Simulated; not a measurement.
# Structure search for VPtSe2

Method: DFT PBE, scalar-relativistic, plane waves, PAW. All cells share a 420 eV cutoff and Γ-centred k meshes spaced at most about 0.3 Å⁻¹ (about 0.25 or finer for metals, 2π included). Spin is collinear in cells that carry moments; the others ran without spin or lost their moments.

The zero of energy is the elements' standard structures at the same level; no fitted shifts are applied.

These are static total energies at zero pressure. The comparison covers the computed candidates alone. These runs have no spin–orbit coupling, which can matter for Pt. In P4/mmm at 16.1 Å³/atom an odd number of electrons in the primitive cell allows no gap without spin; a larger cell or a magnetic state could open one. No Hubbard U is applied to the 3d shell of V. The reference form of Se is held partly by dispersion forces, which this level lacks. The magnetic state reached may not be the lowest.

Invented guesses were relaxed alike, and ends that match in structure, energy and magnetic state were merged. ΔE counts from the first row. Coordination counts Se atoms around Pt and V (those within 1.25 times the shortest such distance or 1.15 times the sum of covalent radii, 1.27 where that leaves under three). The ends were matched against large subsets of the Crystallography Open Database and the Materials Project, so a missing match doesn't prove that a structure is unreported.

| # | reached from | type and space group | atoms | Å³/atom | coordination | ΔE (meV/atom) | gap on mesh (eV) | moments | in databases |
| --- | --- | --- | --- | --- | --- | --- | --- | --- | --- |
| 1 | close-packed anion layers stacked AB | P-3m1 (No. 164) | 4 | 18.3 | V 6, Pt 6 | 0 | 0.00 | parallel, 1.7 μB, with smaller opposite ones on Pt | no match |
| 2 | Ti2ReOs type (P4/mmm) | P4/mmm (No. 123) | 4 | 16.1 | V 8, Pt 8 | 188 | 0.00 | none | no match |
| 3 | random cell | P4/mmm (No. 123) | 4 | 16.6 | V 8, Pt 8 | 212 | 0.00 | parallel, 1.9 μB | no match |
| 4 | random cell | P6/mmm (No. 191) | 4 | 18.6 | V 2, Pt 2 | 688 | 0.00 | parallel, 1.8 μB | no match |

The lowest: Space group P-3m1 (No. 164), trigonal, a = 3.822 Å, c = 5.780 Å. V has 6 Se at 2.60 Å and 2 Pt at 2.89 Å; around Se lie 3 V at 2.60 Å and 3 Pt at 2.68 Å; around Pt lie 6 Se at 2.68 Å and 2 V at 2.89 Å. Its energy over the elements is −0.24 eV/atom. Whether it is stable depends on the other phases of the system, which aren't compared here. An observed structure of this formula, if there is one, may be missing.

Space group P-3m1 (No. 164). a = 3.822 Å, b = 3.822 Å, c = 5.780 Å, α = 90.00°, β = 90.00°, γ = 120.00°
| atom | site | symmetry | x | y | z |
| --- | --- | --- | --- | --- | --- |
| V | 1b | -3m. | 0.0000 | 0.0000 | 0.5000 |
| Se | 2d | 3m. | 0.3333 | 0.6667 | 0.7371 |
| Pt | 1a | -3m. | 0.0000 | 0.0000 | 0.0000 |

The second: Space group P4/mmm (No. 123), tetragonal, a = 3.170 Å, c = 6.400 Å. Around V lie 8 Se at 2.66 Å, 4 V at 3.17 Å and 2 Pt at 3.20 Å; Pt is surrounded by 8 Se at 2.85 Å, 4 Pt at 3.17 Å and 2 V at 3.20 Å; around Se lie 4 V at 2.66 Å, 4 Pt at 2.85 Å, 1 Se at 2.88 Å and 4 Se at 3.17 Å. Counting Se atoms around Pt and V, the first has V 6, Pt 6 and the second has V 8, Pt 8. Cells relaxed within their symmetry can be saddle points.

```
V Pt Se
1.0
     3.17047    0.00000    0.00000
     0.00000    3.17047    0.00000
     0.00000    0.00000    6.40011
V Pt Se
1 1 2
Direct
  0.00000 0.00000 0.50000
  0.00000 0.00000 0.00000
  0.50000 0.50000 0.27533
  0.50000 0.50000 0.72467
```

Some candidate types were left out of the draw beforehand, so a known form may be missing.
